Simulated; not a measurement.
W₂CH₂O₂:
```
CELL_PARAMETERS angstrom
      2.91580     0.00000     0.00000
     -1.45790     2.52516     0.00000
      0.00000     0.00000    42.00000
ATOMIC_POSITIONS crystal
  H  0.33333 0.66667 0.40924
  O  0.33333 0.66667 0.43273
  W  0.66667 0.33333 0.46803
  C  0.00000 0.00000 0.50000
  W  0.33333 0.66667 0.53197
  O  0.66667 0.33333 0.56727
  H  0.66667 0.33333 0.59076
```
The layer is periodic in x and y and isolated along z.

In-plane strain on the PBE-relaxed layer, atoms relaxed; the unnamed program at the PBE level (PAW). Strained cells keep their symmetry and size, so buckling under compression is not allowed; words on stability below refer to the unstrained layer.

```
strain x / y (%)  ΔE (meV/atom)  tension xx (N/m)  tension yy (N/m)  thickness (Å)  work function (eV)
----------------  -------------  ----------------  ----------------  -------------  ------------------
-2 / -2                     7.0             -5.68             -5.68           7.74                2.46
-1 / 0                        …                 …                 …              …                   …
0 / 0                       0.0              0.01              0.01           7.62                2.48
1 / 0                       0.6              1.90              0.74           7.60                2.47
2 / 2                         …                 …                 …              …                   …
```

What belongs in the gaps?


- -1 / 0, ΔE (meV/atom): 0.6
- -1 / 0, tension xx (N/m): -1.99
- -1 / 0, tension yy (N/m): -0.73
- -1 / 0, thickness (Å): 7.65
- -1 / 0, work function (eV): 2.48
- 2 / 2, ΔE (meV/atom): 6.7
- 2 / 2, tension xx (N/m): 4.70
- 2 / 2, tension yy (N/m): 4.70
- 2 / 2, thickness (Å): 7.52
- 2 / 2, work function (eV): 2.41

Space group P-3m1 (M2XT2 MXene (fcc sites)-type). The layer was typed in or built on a layer type; whether it exists free-standing was not checked. Symmetry was held in the PBE relaxation; its stability against distortions is not shown here. No spin polarisation was allowed. No Hubbard U is applied. Spin–orbit coupling is left out wherever it is not named.

Potentials: the later of the program's two PAW sets.
